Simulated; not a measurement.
AlPd:
```cif
data_AlPd
_chemical_formula_sum 'Pd1 Al1'
_space_group_name_H-M_alt 'Pm-3m'
_space_group_IT_number 221
_space_group_name_Hall '-P 4 2 3'
_cell_length_a 3.07588
_cell_length_b 3.07588
_cell_length_c 3.07588
_cell_angle_alpha 90.000
_cell_angle_beta 90.000
_cell_angle_gamma 90.000
loop_
_atom_site_label
_atom_site_type_symbol
_atom_site_symmetry_multiplicity
_atom_site_Wyckoff_symbol
_atom_site_fract_x
_atom_site_fract_y
_atom_site_fract_z
_atom_site_occupancy
Pd1 Pd 1 a 0.00000 0.00000 0.00000 1
Al1 Al 1 b 0.50000 0.50000 0.50000 1
```

Relaxed with PBE.

Q: Which orbitals make up the states near the Fermi level in PBE (plane waves, PAW)?

A: Within 0.5 eV of the Fermi level: Al 3p 50 %, Pd 4d 34 %, Al 3s 8 %, outside the projected shells 7 %. Projections are on Löwdin-orthogonalised atomic valence shells; empty p or d shells of many metals are not among them.

Q: Tabulate the density of states.

A: States/eV per cell of 2 atoms, in 0.25 eV bins, energy from the Fermi level.

| E (eV) | total | Pd 4d | Al 3p | Al 3s |
|---|---|---|---|---|
| -7.85 | 0.41 | 0.05 | 0.18 | 0.16 |
| -7.60 | 0.47 | 0.07 | 0.20 | 0.18 |
| -7.35 | 0.57 | 0.12 | 0.22 | 0.21 |
| -7.10 | 0.78 | 0.23 | 0.25 | 0.28 |
| -6.85 | 1.79 | 0.88 | 0.30 | 0.58 |
| -6.60 | 1.08 | 0.58 | 0.19 | 0.30 |
| -6.35 | 0.61 | 0.36 | 0.13 | 0.11 |
| -6.10 | 0.45 | 0.25 | 0.13 | 0.06 |
| -5.85 | 0.41 | 0.20 | 0.15 | 0.05 |
| -5.60 | 0.83 | 0.50 | 0.26 | 0.05 |
| -5.35 | 1.45 | 0.94 | 0.42 | 0.06 |
| -5.10 | 2.84 | 1.97 | 0.75 | 0.07 |
| -4.85 | 3.66 | 3.01 | 0.53 | 0.07 |
| -4.60 | 2.67 | 2.34 | 0.29 | 0.01 |
| -4.35 | 2.30 | 2.03 | 0.26 | 0.01 |
| -4.10 | 1.47 | 1.27 | 0.18 | 0.00 |
| -3.85 | 4.00 | 3.68 | 0.27 | 0.01 |
| -3.60 | 3.24 | 2.96 | 0.22 | 0.03 |
| -3.35 | 4.94 | 4.50 | 0.35 | 0.04 |
| -3.10 | 4.24 | 3.81 | 0.34 | 0.04 |
| -2.85 | 3.24 | 2.84 | 0.33 | 0.04 |
| -2.60 | 1.41 | 1.07 | 0.28 | 0.03 |
| -2.35 | 0.83 | 0.58 | 0.20 | 0.02 |
| -2.10 | 0.68 | 0.48 | 0.16 | 0.02 |
| -1.85 | 0.45 | 0.30 | 0.12 | 0.02 |
| -1.60 | 0.30 | 0.14 | 0.12 | 0.01 |
| -1.35 | 0.35 | 0.17 | 0.15 | 0.01 |
| -1.10 | 1.01 | 0.59 | 0.37 | 0.02 |
| -0.85 | 1.17 | 0.62 | 0.45 | 0.04 |
| -0.60 | 0.90 | 0.41 | 0.40 | 0.05 |
| -0.35 | 0.77 | 0.30 | 0.37 | 0.05 |
| -0.10 | 0.68 | 0.23 | 0.34 | 0.06 |
| 0.15 | 0.61 | 0.19 | 0.32 | 0.06 |
| 0.40 | 0.55 | 0.15 | 0.30 | 0.05 |
| 0.65 | 0.50 | 0.12 | 0.28 | 0.05 |
| 0.90 | 0.46 | 0.10 | 0.25 | 0.06 |
| 1.15 | 0.43 | 0.08 | 0.23 | 0.07 |
| 1.40 | 0.35 | 0.06 | 0.20 | 0.05 |
| 1.65 | 0.31 | 0.05 | 0.17 | 0.05 |
| 1.90 | 0.35 | 0.04 | 0.16 | 0.09 |
| 2.15 | 0.46 | 0.04 | 0.13 | 0.15 |
| 2.40 | 0.99 | 0.12 | 0.16 | 0.37 |
| 2.65 | 1.18 | 0.14 | 0.24 | 0.45 |
| 2.90 | 1.09 | 0.12 | 0.30 | 0.36 |
| 3.15 | 0.99 | 0.10 | 0.31 | 0.30 |
| 3.40 | 0.93 | 0.08 | 0.32 | 0.26 |
| 3.65 | 0.86 | 0.07 | 0.31 | 0.22 |
| 3.90 | 0.86 | 0.06 | 0.34 | 0.20 |
| 4.15 | 0.84 | 0.06 | 0.35 | 0.18 |
| 4.40 | 0.86 | 0.05 | 0.39 | 0.16 |
| 4.65 | 0.84 | 0.05 | 0.41 | 0.13 |

The start of the workflow was typed in or built on a structure type; the Crystallography Open Database copy checked does not list it. Whether it is the stable phase at ambient conditions was not checked. The PBE relaxation kept the symmetry of its start; whether a distortion lowers the energy is not shown. No spin polarisation was allowed. Scalar-relativistic: spin–orbit coupling is off unless named, which matters more the heavier the elements.

Potentials: the later of the program's two PAW sets.
